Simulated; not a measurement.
Crystals of one structure type (zinc blende) and one family of elements, relaxed and computed with PBEsol (plane waves, PAW); HSE06 gaps on those cells.

| crystal | gap (eV) | HSE06 gap (eV) |
|---|---|---|
| GaAs | 0.42 | 1.40 |
| BP | 1.11 | 1.94 |
| AlAs | 1.34 | ? |
| GaP | 1.45 | 2.24 |

Problem. Fit a straight line to E_g(HSE06) against E_g and predict the withheld value.

Solution. Least squares on the 3 shown rows: E_g(HSE06) = 0.811 × E_g + (1.054), with a scatter of 0.01. For AlAs this gives 2.14. The run itself gave 2.09, outside the scatter. But a line with two free parameters through three points nearly always fits them closely, so that scatter understates the error of a prediction, and the miss doesn't mark AlAs as a special case.

All cells were relaxed under the symmetry of their starts (and spin orders); stability against distortions was not tested throughout. Scalar-relativistic: spin–orbit coupling is off unless named, which matters more the heavier the elements.

Potentials: the later of the program's two PAW sets.
